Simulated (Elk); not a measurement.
An Elk run on MoOs with settings drawn from a wide range, so not all are converged; totals and levels move with the basis, and no second program has checked them. These are results of DFT, PBEsol, all-electron APW+lo, Dirac cores, scalar-relativistic bands (Elk 11.2.3 with local patches), not measurements. Elk's input is in atomic units.

Command: `OMP_NUM_THREADS=1 elk` The run took 13 min on 1 thread of Arm Neoverse N1, on a shared host, peak memory 0.11 GiB.

```
tasks
  0
  110
  115
  10

xctype
  22

rgkmax
  9

gmaxvr
  18

lmaxapw
  8

lmaxo
  8

lmaxi
  4

nrmtscf
  2.5

nempty
  6

epspot
  1e-05

epsengy
  0.0001

maxscl
  60

swidth
  0.008

stype
  3

lradstp
  4

mixtype
  1

hmaxvr
  4

tforce
  .false.

lorbcnd
  .true.

sppath
  './'

avec
  5.25675639127 0.00000000000 0.00000000000
  -2.62837819563 4.55248457635 0.00000000000
  0.00000000000 0.00000000000 8.51709957863

atoms
  2
  'Mo.in'
  1
  0.666666666667 0.333333333333 0.500000000000   0.000 0.000 0.000
  'Os.in'
  1
  0.333333333333 0.666666666667 0.000000000000   0.000 0.000 0.000

ngridk
  9 9 5

wplot
  120 100 1
  -0.55 0.3
```

Muffin-tin radii in the species files: Mo 2.02, Os 2.18 bohr.

Structure from Materials Project entry mp-1221418 (possibly hypothetical), not relaxed further.

No spin–orbit coupling, which matters for the heavy atoms here.

Q: What does the run give?

A: It converged; total energy -21324.4795 Ha, charge error 0.0002 e; sphere charges Mo1 38.60, Os2 73.02 e; gap none; Mo1 core levels 1s 19797.3, 2s 2792.8, 2p1/2 2569.4, 2p3/2 2463.0, 3s 472.2, 3p1/2 387.2, 3p3/2 369.7, 3d3/2 219.3, 3d5/2 216.0 eV below the Fermi level; 45 SCF iterations.
